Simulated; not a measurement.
One starting cell of Si (a generated cell, Si built in the beta-Sn structure type) was relaxed twice with the program (plane waves, PAW, scalar-relativistic): with PBEsol at 420 eV and with PBE at 420 eV. The PBEsol result:

```
CELL_PARAMETERS angstrom
     -2.38940     2.38940     1.31449
      2.38940    -2.38940     1.31449
      2.38940     2.38940    -1.31449
ATOMIC_POSITIONS crystal
  Si 0.75000 0.25000 0.50000
  Si 0.00000 0.00000 0.00000
```

```tsv
quantity	PBEsol	PBE
space group	I4₁/amd	I4₁/amd
volume (Å³/atom)	15.01	15.35
a (Å)	4.779	4.810
c (Å)	2.629	2.654
gap (eV, no spin-orbit coupling)	0.00	0.00
highest phonon at the sampled q (cm⁻¹)	360	340
softest mode (cm⁻¹)	no imaginary mode	no imaginary mode
```

Both levels end in the same structure; PBE's volume is 2.3 % larger. Neither column is exact.

No spin polarisation in the result.

The run could not lose the symmetry of its start.

All atoms sit on sites fixed by symmetry, so only the cell could relax.

The relaxed structure has the type that Si is known to take under pressure; here it was relaxed at zero pressure, from a generated start.

The program is a code for electronic structure.
